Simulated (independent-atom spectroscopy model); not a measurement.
Model calculation of the refractive index n = 1 − δ + i β from Henke atomic scattering factors, independent atoms; the tables cover 30 eV to 30 keV.

The intended calculation: CdCu₂, density 9.234 g/cm³, photon energy 1253.6 eV.

Task: The run returned δ = 9.197e-01 and β = 4.183e-01. What was wrong with the input?

Result: The density was typed in kg/m³, 1000 times too large, and δ and β scale with it. The sound input gives δ = 9.197e-04 and β = 4.183e-04. The typed input was:

```yaml
formula: CdCu2
density: 9234   # g/cm3
photon_energy: 1253.6   # eV
```
